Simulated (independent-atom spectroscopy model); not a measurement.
Calculated: specular X-ray reflectivity by Parratt recursion with Névot-Croce roughness and Henke factors; no beam divergence or background; θ is the grazing angle of incidence, not 2θ. Photon energy 8047.8 eV (λ = 1.5406 Å).

Q: A film of HfN lies on MgO (density 3.58 g/cm³, roughness 0.4 nm). What thickness, density and surface roughness give this curve?

(θ (°), log₁₀ R): (0.100, -0.01), (0.150, -0.02), (0.200, -0.03), (0.250, -0.05), (0.300, -0.08), (0.350, -0.13), (0.400, -0.21), (0.450, -0.33), (0.500, -0.53), (0.550, -0.83), (0.600, -1.27), (0.650, -1.93), (0.700, -2.68), (0.750, -2.33), (0.800, -2.06), (0.850, -1.99), (0.900, -2.03), (0.950, -2.16), (1.000, -2.39), (1.050, -2.74), (1.100, -3.27), (1.150, -4.09), (1.200, -3.75), (1.250, -3.31), (1.300, -3.12), (1.350, -3.06), (1.400, -3.10), (1.450, -3.22), (1.500, -3.43), (1.550, -3.75), (1.600, -4.29), (1.650, -5.49), (1.700, -4.90), (1.750, -4.31), (1.800, -4.07), (1.850, -3.98), (1.900, -3.99), (1.950, -4.08), (2.000, -4.25), (2.050, -4.53)

A: The curve was made with thickness 8.29 nm, density 12.8 g/cm³ and roughness 0.54 nm. In a fit the fringe spacing fixes the thickness, the fringe contrast, and the critical angle where the film's is the higher one, the density, and the decay at high angle the roughness. Three successive clear minima on this grid, from 0.7° to 1.65°, give λ/(2Δsin θ) ≈ 9.3 nm without a refraction correction.
